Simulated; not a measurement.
# Calculated ²⁰⁹Bi NMR of the central transition for Bi

Cell: a refined structure from the COD whose atoms were relaxed with PBE, the cell held.

```cif
data_structure
_symmetry_space_group_name_H-M 'P 1'
_symmetry_Int_Tables_number 1
_cell_length_a 4.7290
_cell_length_b 4.7290
_cell_length_c 4.7290
_cell_angle_alpha 57.304
_cell_angle_beta 57.304
_cell_angle_gamma 57.304
_cell_volume 70.14
loop_
_atom_site_label
_atom_site_type_symbol
_atom_site_fract_x
_atom_site_fract_y
_atom_site_fract_z
_atom_site_occupancy
Bi1 Bi 0.23625 0.23625 0.23625 1
Bi2 Bi 0.76375 0.76375 0.76375 1
```

Atom numbers follow the list; atoms alike are taken as one site, whose name carries the number of the first.

All values are calculated (DFT, r2SCAN, plane waves and PAW, scalar-relativistic, 500 eV cutoff, Γ-centred 9×9×9 k-points, Fermi–Dirac smearing 0.05 eV), not measured.

²⁰⁹Bi has I = 9/2 and Q = -516.0 mb (Pyykkö 2018); at 9.4 T its Larmor frequency is ν₀ = 65.4 MHz (from the bare nuclear moment; shielding lowers the observed one by a per cent or two). Only the quadrupole interaction is simulated: positions count from each site's isotropic chemical shift, and shift anisotropy, dipolar and J coupling are left out.

**Question.** Simulate the second-order pattern (static powder, Gaussian broadening 9 kHz) of site Bi (6 Bi at 3.09–3.48 Å).

**Answer.** The calculation gives C_Q = 49.3 MHz and η = 0.00, so ν_Q = 2.05 MHz and the centre of gravity lies at -788 ppm (-51.6 kHz).

```
offset (kHz)  height
      -189.5       0
      -181.8       4
      -174.0      67
      -166.2     100
      -158.4      64
      -150.6      50
      -142.8      43
      -135.0      38
      -127.2      35
      -119.4      33
      -111.6      31
      -103.8      30
       -96.0      29
       -88.3      27
       -80.5      27
       -72.7      26
       -64.9      26
       -57.1      25
       -49.3      25
       -41.5      25
       -33.7      24
       -25.9      25
       -18.1      24
       -10.3      25
        -2.6      23
         5.2      19
        13.0      20
        20.8      20
        28.6      21
        36.4      22
        44.2      23
        52.0      25
        59.8      27
        67.6      30
        75.4      35
        83.2      45
        90.9      71
        98.7      47
       106.5       3
       114.3       0
```

An axis of threefold or higher order runs through Bi, so V_zz lies along it and η is zero.

Spin–orbit coupling is left out, which by the program's warning shifts gradients at and beside heavy atoms such as Bi by some per cent, and by up to a factor of two. Newer work puts Q(²⁰⁹Bi) near −420 mb, which would lower these couplings by about a fifth. With a gap of 0.17 eV under a smearing of 0.05 eV the band edges are partly filled, so small gradients can hang on the smearing and the k-mesh.

Hardware: 1 thread of Arm Neoverse V2 (aarch64; 28 cores open to the job, memory cap 3.0 GiB, no GPU), a shared host with a load of 0.9 a core. Wall time 19 s, CPU time 19 s, peak memory 0.62 GiB.
